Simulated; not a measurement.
Input file for the program:

Input:
```yaml
crystal:
  lattice:
    - [-1.8946688879, 1.8946688879, 5.5101411559]
    - [1.8946688879, -1.8946688879, 5.5101411559]
    - [1.8946688879, 1.8946688879, -5.5101411559]
  atoms:
    - { symbol: La, position: [0.0, 0.0, 0.0] }
    - { symbol: Fe, position: [0.75, 0.25, 0.5] }
    - { symbol: Fe, position: [0.25, 0.75, 0.5] }
    - { symbol: P, position: [0.6523626212, 0.6523626212, 0.0] }
    - { symbol: P, position: [0.3476373788, 0.3476373788, 0.0] }
kpoints:
  mp_grid: { grid: [15, 15, 15] }
  band_path:
    path:
      - [[0.0, 0.0, 0.0], [0.0, 0.0, 0.5], [0.25, 0.25, 0.25], [0.0, 0.5, 0.0], [0.0, 0.0, 0.0], [0.5, 0.5, -0.5], [0.2795584194, 0.7204415806, -0.2795584194]]  # Γ-X-P-N-Γ-M-S
      - [[-0.2795584194, 0.2795584194, 0.2795584194], [0.0, 0.0, 0.0]]  # S_0-Γ
      - [[0.0, 0.0, 0.5], [-0.0591168388, 0.0591168388, 0.5]]  # X-R
      - [[0.5, 0.5, -0.0591168388], [0.5, 0.5, -0.5]]  # G-M
    npoints: 12
hamiltonian:
  xc: r2scan
  pseudopotentials: { kind: paw }
scf:
  n_extra_bands: 10
  convergence: { dr2_threshold: 0.0000000001 }
  occupations: { method: gaussian, width: 0.05 }
checkpoint: { write: metal.run }
output:
  forces: true
  stress: true
  eigenvalues: true
  cutoff_correction: 700 eV
  dos:
    e_range: [-15.0, 12.0]
    de: 0.05
    nscf_kmesh: { grid: [23, 23, 23] }
    projected: { site_lists: { cell: [Fe, La, P] } }
```

Output (shortened):

```
basis.fft_grid_basis auto: the FFT boxes are laid along the combinations [[1, 0, 1], [0, 1, 1], [0, 0, 1]] of the cell's own vectors, 3.789, 3.789 and 6.127 Å …
La: projections on atomic orbitals take those of the free atom [Kr 4d10] 4f0 5s2 5p6 5d1 6s2, of charge +0.00 (hamiltonian.pseudopotentials.projection_atoms) …
Pseudopotential: La, paw, valence charge 11
Pseudopotential: Fe, paw, valence charge 16
Pseudopotential: P, paw, valence charge 5
Functional definition: r2SCAN
Crystal: 5 atoms, lattice volume = 79.121 Å³
Basis set: ecut = 500 eV, 2001 PW (Γ), FFT grids on a1+a3, a2+a3, a3, exchange–correlation on 120×120×180 points (64 copies of the dense FFT grid, shifted against one another)
Bands: 37, of which v1, the nominal top of the filled ones, is band 27 counted from 1 (26 counted from 0)
Symmetry: 16 space group operations
Space group: I4/mmm (ITA 139), of the structure as read, at distance tolerance 4.3e-5 Å
k-points: 288 of 3375
SCF iter   1: F=—  HF=-16758.971719 eV  |F-HF|=—  |Δ(HF+E_count)|=         —  Δρ=1.46e-2  dr2=2.82e-1  dr2_τ=1.87e-1  ethr=1.77e-3  ⟨swp⟩=6.3  Hψ=45433  notcnv=0  defer=49
preconditioner: auto → Kerker (q_TF=auto, 2.552 Å⁻¹)
SCF iter   2: F=—  HF=-16759.178432 eV  |F-HF|=—  |Δ(HF+E_count)|=   2.07e-1  Δρ=1.22e-2  dr2=8.46e-2  dr2_τ=2.55e-3  ethr=5.32e-4  ⟨swp⟩=3.0  Hψ=19512  notcnv=0  defer=1332
SCF iter   3: F=—  HF=-16759.171425 eV  |F-HF|=—  |Δ(HF+E_count)|=   7.01e-3  Δρ=8.13e-3  dr2=9.03e-2  dr2_τ=3.45e-4  ethr=1.60e-4  ⟨swp⟩=2.9  Hψ=14830  notcnv=0  defer=1332
SCF iter   4: F=—  HF=-16759.164877 eV  |F-HF|=—  |Δ(HF+E_count)|=   6.55e-3  Δρ=2.14e-3  dr2=9.11e-3  dr2_τ=1.28e-4  ethr=1.60e-4  ⟨swp⟩=2.2  Hψ=11454  notcnv=0  defer=1332
SCF iter   5: F=—  HF=-16759.164936 eV  |F-HF|=—  |Δ(HF+E_count)|=   5.83e-5  Δρ=7.87e-4  dr2=1.27e-3  dr2_τ=8.48e-6  ethr=1.72e-5  ⟨swp⟩=2.1  Hψ=12555  notcnv=0  defer=1332
SCF iter   6: F=—  HF=-16759.164938 eV  |F-HF|=—  |Δ(HF+E_count)|=   2.53e-6  Δρ=4.23e-4  dr2=2.22e-4  dr2_τ=1.06e-6  ethr=2.40e-6  ⟨swp⟩=2.1  Hψ=13382  notcnv=0  defer=1332
SCF iter   7: F=—  HF=-16759.164929 eV  |F-HF|=—  |Δ(HF+E_count)|=   8.87e-6  Δρ=9.50e-5  dr2=8.00e-6  dr2_τ=1.63e-7  ethr=4.19e-7  ⟨swp⟩=2.1  Hψ=11473  notcnv=0  defer=1332
SCF iter   8: F=—  HF=-16759.164936 eV  |F-HF|=—  |Δ(HF+E_count)|=   6.76e-6  Δρ=2.07e-5  dr2=3.65e-7  dr2_τ=5.10e-9  ethr=1.51e-8  ⟨swp⟩=2.0  Hψ=13217  notcnv=0  defer=1332
SCF iter  14: F=-16759.164939 eV  HF=-16759.164939 eV  |F-HF|=3.64e-12  |Δ(HF+E_count)|=  7.28e-12  Δρ=9.80e-8  dr2=8.96e-12  dr2_τ=1.07e-13  ethr=1.00e-12  ⟨swp⟩=4.0  Hψ=32191  notcnv=0
SCF 1 converged in 14 iterations: F = -16759.164939 eV  dr2 = 8.96e-12
NSCF: frozen V_eff on 112 k-points
NSCF: frozen V_eff on 936 k-points
SCF converged after 14 iterations
Free energy (F): -16759.164939 eV
Harris-Foulkes:  -16759.164939 eV  (|F-HF|=3.64e-12)
Internal energy: -16759.160594 eV  (E = F + TS)
E sigma→0 (E₀):  -16759.162767 eV
Entropy (-TS):   -0.004345 eV (-0.869 meV/atom)
Estimated correction to a cutoff of 700 eV: -0.006497 eV
Fermi energy:    14.709709 eV
--- Per-component energies (eV) ---
  E_band       = -527.022947
  E_kinetic    = 1058.197691
  E_local      = -7054.405529  (includes V_loc(G=0)·N_el)
  E_nonlocal   = 592.843198
  E_hartree    = 3095.659547
  E_xc         = -483.793707
  E_vxc        = -639.482453  (∫ρ·V_xc dr)
  E_paw        = -9342.274326  (= ΣΔE_a)
  E_vpaw       = -714.621329  (= ΣTr[D̂ρ^β])
  E_aug_tail   = 0.000514  (compensation charges beyond the density's cutoff)
  E_vtau       = 39.125544  (kinetic-family band-sum trace: ∫τ·v_τ [+ j·A + Jᵃ·Aᵃ] dr)
  E_ewald      = -4624.695860
  E_core_change = -0.692122  (= ΣΔE_core)
  E_smearing   = -0.004345  (= −TS)
  E_closure    =  0.000000  (closes the sum)
  Σ components = -16759.164939   (vs F -16759.164939, Δ=0.00e0)
  [band-id]    e_kinetic+e_local+e_nonlocal+2·e_hartree+e_vxc+e_vpaw+e_augmentation_tail+e_vtau = -527.023271   (vs E_band -527.022947, Δ=-3.23e-4)
--- Forces (eV/Å), atoms counted from 1 ---
  atom   1  La     0.00000000     0.00000000     0.00000000
  atom   2  Fe     0.00000000     0.00000000     0.00000000
  atom   3  Fe     0.00000000     0.00000000     0.00000000
  atom   4  P      0.00000000     0.00000000    -0.00138590
  atom   5  P      0.00000000     0.00000000     0.00138590
  max |Σ_I F_I| component: 2.08e-17 eV/Å
--- Stress (GPa, compression-positive) ---
       -0.005952       0.000000       0.000000
        0.000000      -0.005952       0.000000
        0.000000       0.000000      -0.009269
  P = ⅓ Tr σ = -0.0071 GPa (-0.071 kbar)
--- Band table (eV; the first three rows and the last of 288) ---
  k-point 0: bands = ["-75.2959", "-75.2705", "-40.1799", "-40.1799", "-40.0536", "-40.0536", "-39.9086", "-39.8784", "-19.0418", "-2.5566", "-2.1045", "-2.1045", "1.2138", "3.8499", "8.3841", "10.4166", "10.4513", "10.4513", "10.8971", "10.8971", "11.6473", …
  k-point 1: bands = ["-75.2953", "-75.2710", "-40.1807", "-40.1739", "-40.0599", "-40.0531", "-39.9079", "-39.8790", "-19.0360", "-2.5401", "-2.1630", "-2.1348", "1.3253", "3.8187", "8.4947", "10.3054", "10.4303", "10.4757", "10.6959", "10.9720", "11.7099", …
  k-point 2: bands = ["-75.2938", "-75.2726", "-40.1830", "-40.1570", "-40.0777", "-40.0515", "-39.9060", "-39.8808", "-19.0195", "-2.4946", "-2.3062", "-2.2193", "1.6241", "3.7421", "8.7538", "9.9888", "10.1915", "10.5089", "10.5484", "11.1102", "11.8488", …
  k-point 287: bands = ["-75.2956", "-75.2708", "-40.1787", "-40.1785", "-40.0552", "-40.0550", "-39.9083", "-39.8787", "-19.0372", "-2.7234", "-2.1493", "-2.0989", "2.1149", "3.0576", "8.9103", "10.0320", "10.2002", "10.5242", "11.0089", "11.0883", …
```

Cost: about 2.2 core-minutes (a rough figure) on shared cores.

The first step of the workflow began from a Materials Project structure, measured or hypothetical; the Crystallography Open Database copy checked does not list it. Whether it is the stable phase at ambient conditions was not checked. Symmetry was held in the r²SCAN relaxation; its stability against distortions is not shown here. The run is not spin-polarised. Scalar-relativistic: spin–orbit coupling is off unless named, which matters more the heavier the elements.

Potentials: the later of the program's two PAW sets.

The program is a plane-wave DFT code.
